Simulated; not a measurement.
**Ru at a changed volume — electric field gradients**

The cell is an entry of the Crystallography Open Database (COD), relaxed with PBE at fixed cell and then changed (volume scaled by 0.98, ions relaxed).

```xyz
2
Lattice="2.6876 0.0000 0.0000 -1.3438 2.3276 0.0000 0.0000 0.0000 4.2532" Properties=species:S:1:pos:R:3 pbc="T T T"
Ru    0.0000    1.5517    1.0633
Ru    1.3438    0.7759    3.1899
```

Sites (sets of like atoms) are named by element and the number of their first atom in this list.

The numbers come from a DFT calculation (PBE, plane waves and PAW, scalar-relativistic, 420 eV cutoff, Γ-centred 20×20×11 k-points, Fermi–Dirac smearing 0.05 eV).

V_zz is the principal component of the electric field gradient with the largest magnitude, η = (V_xx − V_yy)/V_zz and C_Q = eQV_zz/h. Directions are in the Cartesian axes of the cell vectors above, for the atom listed; none is given where the gradient is under 0.02 or η is above 0.95.

```tsv
site	first atom	first shell	V_zz (10²¹ V/m²)	η	direction of V_zz (x, y, z)
Ru	1	12 Ru at 2.63–2.69 Å	-1.24	0.00	0.00 0.00 1.00
```

An axis of threefold or higher order runs through Ru, so V_zz lies along it and η is zero.

With no gap above 0.1 eV, as in a metal, the gradients can converge slowly in k. Without spin–orbit coupling (the program notes it for Ru) the gradients can shift by some per cent, and by up to a factor of two, as the program warns. With these PAW files V_zz is typically within 2 to 3 % of all-electron values, but misses above 10 % occur on Ru. At this changed cell the PBE pressure is 12 GPa.

The run behind this (2 atoms in its input) needed 4.5 s (wall time) on one thread of Intel Xeon 6975P-C (Granite Rapids), with a peak memory of 0.52 GiB. Command: `dft run input.yaml --threads 1 --pin off --max-ram 3072MiB --backend cpu --events-out ev --progress --plain --runs-dir out`. The host was shared, so the time is rough. The program was a development build.
